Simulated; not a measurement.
Li3N in space group P6/mmm (No. 191; Li on 1b, Li on 2c, N on 1a) under volume change, the unnamed program at the HSE06 level (PAW), shape and atoms relaxed at each volume.

| V (Å³/atom) | E − E(relaxed) (meV/atom) | P (GPa) | gap on the k-mesh (eV) |
|---|---|---|---|
| 9.777 | ___ | ___ | ___ |
| 10.099 | 7.7 | 4.05 | 2.27 |
| 10.422 | 1.8 | 1.87 | 2.17 |
| 10.744 | 0.0 | -0.01 | 2.07 |
| 11.066 | 1.7 | -1.65 | 1.97 |
| 11.389 | ___ | ___ | ___ |
| 11.711 | 13.9 | -4.30 | 1.79 |

Q: What belongs in the gaps?

A: 
- 11.389, E − E(relaxed) (meV/atom): 6.5
- 11.389, P (GPa): -3.07
- 11.389, gap on the k-mesh (eV): 1.88
- 9.777, E − E(relaxed) (meV/atom): 18.3
- 9.777, P (GPa): 6.57
- 9.777, gap on the k-mesh (eV): 2.38

Q: What does a third-order Birch–Murnaghan fit give for V₀, B₀ and B′?

A: V₀ = 10.74 Å³/atom, B₀ = 58.5 GPa, B′ = 3.8.

Q: How does the gap respond to pressure near equilibrium?

A: dE_g/d ln V ≈ -3.3 eV, so dE_g/dP = −(dE_g/d ln V)/B₀ ≈ 56 meV/GPa (for the gap sampled on this mesh).

The HSE06 relaxation kept the symmetry of its start.

Potentials: the later of the program's two PAW sets.
